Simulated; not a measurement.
Starting cell, ZrRu (CsCl type):

```
ZrRu
1.0
    6.41672     0.00000     0.00000
    3.20836     3.20836     0.00000
    3.20836     0.00000     3.20836
Zr Ru
2 2
Direct
  0.75000   0.50000   0.50000
  0.25000   0.50000   0.50000
  0.00000   0.00000   0.00000
  0.50000   0.00000   0.00000
```

The atoms are displaced by Q × the pattern below (from a DFPT mode at R = (0.5, 0.5, 0.5), largest move 1; Q in Å), at fixed cell. It is one choice among 3 degenerate patterns. (q is in reciprocal vectors of the primitive cell; the cell shown is doubled to hold the pattern.)

```tsv
atom	x	y	z
Zr1	0.000	0.000	-1.000
Zr2	0.000	0.000	1.000
```

Atoms not listed stay in place.

Method: LDA (plane waves to 420 eV, PAW, scalar-relativistic). k mesh 14×14×14 (Γ-centred), Fermi-Dirac smearing 0.05 eV. With partly filled bands, energies and forces of such displacements shift with the k mesh and the smearing. ZrRu is run without spin polarisation. ZrRu was relaxed with its symmetry unable to fall.

At one point of the scan the forces (eV/Å) are:

```json
[
 {"atom": "Zr1", "Fx": "0.000", "Fy": "0.000", "Fz": "-3.319"},
 {"atom": "Zr2", "Fx": "0.000", "Fy": "0.000", "Fz": "3.319"},
 {"atom": "Ru3", "Fx": "0.000", "Fy": "0.000", "Fz": "0.000"},
 {"atom": "Ru4", "Fx": "0.000", "Fy": "0.000", "Fz": "0.000"}
]
```

**Question.** Which point is it?
A) Q = -0.140 Å
B) Q = -0.047 Å
C) Q = -0.187 Å
D) Q = -0.233 Å

**Answer.** C, Q = -0.187 Å

(For displaced atoms, the force is minus the slope of the energy, and its curvature is a force constant, which sets phonon frequencies.)
